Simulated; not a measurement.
**BaTe and its competing phases**

Method: DFT PBE, scalar-relativistic, plane waves, PAW. All cells share a 420 eV cutoff and Γ-centred k meshes spaced at most about 0.3 Å⁻¹ (2π included). No spin polarisation.

The zero of energy is the elements' standard structures at the same level; no fitted shifts are applied.

These are static total energies at zero pressure. Spin–orbit coupling, which can matter for Te, is left out. The reference form of Te is held partly by dispersion forces, which this level lacks.

The competitors are the elements and 3 reference phases of this chemical system (from databases or known types: BaTe, BaTe2, BaTe3), relaxed at the same level; other known phases may be missing.

The candidate was reached from: 6-connected net, two elements alternating.

```yaml
crystal:
  lattice:
    - [4.94162, 0.00000, 0.00000]
    - [-2.47081, 4.27957, 0.00000]
    - [0.00000, 0.00000, 16.80183]
  atoms:
    - { symbol: Ba, position: [0.66667, 0.33333, 0.87714] }
    - { symbol: Ba, position: [0.33333, 0.66667, 0.12286] }
    - { symbol: Ba, position: [0.33333, 0.66667, 0.37714] }
    - { symbol: Ba, position: [0.66667, 0.33333, 0.62286] }
    - { symbol: Te, position: [0.00000, 0.00000, 0.00000] }
    - { symbol: Te, position: [0.00000, 0.00000, 0.50000] }
    - { symbol: Te, position: [0.66667, 0.33333, 0.25000] }
    - { symbol: Te, position: [0.33333, 0.66667, 0.75000] }
```

Question: Is it stable, and against what?

Answer: Not the lowest form: another structure of the same formula lies lower. Its formation energy is -1.782 eV/atom. The lowest competing phase at this composition is this:

| phase | space group | source | share of atoms | ΔE_f (eV/atom) |
| --- | --- | --- | --- | --- |
| BaTe | Fm-3m (No. 225) | COD | 1.0000 | -1.820 |

The candidate lies 38 meV/atom above this phase. The candidate matches no cell in the subsets of the Crystallography Open Database and the Materials Project at hand. That margin is within the range where metastable phases are often made. Whether it is a true minimum wasn't tested by phonons.
